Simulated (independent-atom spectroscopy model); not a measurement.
Simulated ion backscattering from a thin film (Rutherford cross sections with L'Ecuyer screening, mean atomic weights, no energy loss or resonances); ideal resolution, and atoms about as light as the ion give no peak. Conditions: 2 MeV ⁴He ions, scattering angle 120°.

Q: Which composition gives this spectrum?

```
energy (keV)  relative intensity
         927                 3.1
        1469                 2.6
        1832                45.8
        1888               100.0
```

In this model the signal per atom, relative to the largest, is 0.00879 for the peak at 927, 0.0526 for the peak at 1469, 0.458 for the peak at 1832, 1.00 for the peak at 1888.

A. KBa₂Bi₂O₇
B. KBa₂Bi₃O₉
C. K₂BaBi₃O₉
D. KBa₃Bi₄O₁₂

A: A. Assignments: 927 O, 1469 K, 1832 Ba, 1888 Bi. Intensity over signal per atom gives O 3.1/0.00879 ≈ 350, K 2.6/0.0526 ≈ 50, Ba 45.8/0.458 ≈ 100, Bi 100.0/1.00 ≈ 100, in the ratio 7 : 1 : 2 : 2.
